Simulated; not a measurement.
NaCmS2 (NaFeO2-type structure)

The computed numbers are results of PBE+U (U_eff = 4 eV on Cm 5f), scalar-relativistic (collinear spin) in a plane-wave PAW code at 420 eV, 8×8×8 k-mesh, Gaussian smearing of 0.05 eV; PAW files: the program's generated set soft_2.

```
CELL_PARAMETERS angstrom
2.04331 1.17971 6.70899
-2.04331 1.17971 6.70899
0.00000 -2.35942 6.70899
ATOMIC_POSITIONS crystal
Na 0.50000 0.50000 0.50000
Cm 0.00000 0.00000 0.00000
S 0.25624 0.25624 0.25624
S 0.74376 0.74376 0.74376
```

The structure was built from a prototype; whether the compound forms in it isn't claimed.

Magnetic state: ferromagnetic, site spin moments Cm 6.75 μB.

Path: Γ–T–H2 | H0–L–Γ–S0 | S2–F–Γ, with Γ = (0.000, 0.000, 0.000), T = (0.500, 0.500, 0.500), H2 = (0.813, 0.187, 0.500), H0 = (0.500, -0.187, 0.187), L = (0.500, 0.000, 0.000), S0 = (0.344, -0.344, 0.000), S2 = (0.656, 0.000, 0.344), F = (0.500, 0.000, 0.500) in reciprocal vectors of the calculation's cell.

Bands as a text map, energy in eV from the Fermi level (dashes), each leg drawn with the same width, + spin up, o spin down, # both:
```
  4.86 |####++###oo + ##  ooo#o  oo#+######    +++++ + o+o++###
  4.57 |   ++++#+++#    ## #+    + o        +o#ooooo###+o+o#   
  4.29 |+++   o+ooo++   oo#  ++++ o # +++ +oo#ooo    o +#o o+++
  4.00 |     o+ +o + +oooo ++++++++oo#   # +ooo       #o++o+o  
  3.71 |o  oo+  o++ oo##  #o+     ++ oooo ###+ ooo ++++++  oooo
  3.43 | oo +   oooo    ++ +o      +#oo ooo   ++++#o     ++ oo 
  3.14 |ooo#ooooo#o     +++  oooooo#ooooo#+  ++     oooooo###oo
  2.86 |###ooooooooooo##o#oooooooooo######oo###ooooooooooooo###
  2.57 |oooooooo# ooo####o#ooooooooo #ooooo##oo##oooooooooo +#o
  2.29 |#++++++++#####ooo o#o      oo +#++#ooo oo#         oo+#
  2.00 |+     ++  +#         oooooo ++ +          #o      o +++
  1.71 |                    +      +               +oo  oo +   
  1.43 |                     ++++++                 + oo  +    
  1.14 |                                             +   +     
  0.86 |                                              +++      
  0.57 |                                                       
  0.29 |                                                       
  0.00 |-------------------------------------------------------
 -0.29 |                                                       
 -0.57 |                                                       
 -0.86 |++++++++                     +++++                  +++
 -1.14 |  +     +                   ++   ++                +++ 
 -1.43 |ooo#oo   ++++         ++++++o#oooo#+              +#ooo
 -1.71 |ooo + ooo##oo#       +oooo#oo ooo#oo+    +###+++++oo#oo
 -2.00 |   o ++++o# #o####o+######o +o   o #o ###o   #oooo     
 -2.29 |    o   o o# +### ##o             + #########oooo   o  
 -2.57 |    ooooooo # #####o+#oooooooo   oo#######o#########o  
 -2.86 |####+++#+++###    ###o###+#########o##    #+####+ #####
        Γ      T      HH       L       Γ       SS      F      Γ
```

By these bands, is it a metal or an insulator, and if it has a gap, where are the band edges on this path?

An insulator with a gap of 1.73 eV on the path, the valence band topping at Γ and the conduction band bottoming at F; the smallest direct gap is 2.49 eV.

Formal charges Na⁺, Cm³⁺, S²⁻ leave Cm³⁺ with an open 5f⁷ shell. A part-filled shell gives a gap only if something splits it: here on each such atom exchange fills one spin channel and leaves the other empty, so the half-filled shell acts almost as a closed one, and the gap is 1.73 eV.

Within 0.6 eV of the edges the projected states are 90 % S 3p at the top of the valence band and 79 % Cm 6d at the bottom of the conduction band. Crossing the gap moves an electron from the anion's filled p shell to the metal's empty orbitals, as in polar semiconductors.

No spin–orbit coupling, a notable omission for heavy elements. The run wasn't fully tested for a lower electronic state. Site moments are of spin, integrated over atomic spheres.

Run time: the run behind this (4 atoms in its input, 3 SCF iterations) took 68 s on 2 threads (processor not recorded). The program was a development build.
